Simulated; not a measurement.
Polymorphs of Ge, each relaxed with PBE in a plane-wave PAW code:

A: P6_3/mmc
a = 4.065 Å, b = 4.065 Å, c = 13.341 Å, α = 90.00°, β = 90.00°, γ = 120.00°

| atom | site | symmetry | x | y | z |
|---|---|---|---|---|---|
| Ge | 4e | 3m. | 0.0000 | 0.0000 | 0.0932 |
| Ge | 4f | 3m. | 0.3333 | 0.6667 | 0.1558 |

B: diamond (Fd-3m)
a = b = c = 5.7610 Å, α = β = γ = 90.00°

| atom | site | symmetry | x | y | z |
|---|---|---|---|---|---|
| Ge | 8a | -43m | 0.0000 | 0.0000 | 0.0000 |

Q: Order them by energy per atom at 0 K (lowest first) at the level PBE.

A: B (+0 meV/atom), A (+8 meV/atom)

Not the usual ambient phase: A. All cells were relaxed under the symmetry of their starts (and spin orders); stability against distortions was not tested throughout. Scalar-relativistic: spin–orbit coupling is off unless named, which matters more the heavier the elements.

Energies hold the estimated change up to a 700 eV cutoff; steps of a few meV lie near the error of the meshes.

Potentials: the later of the program's two PAW sets.
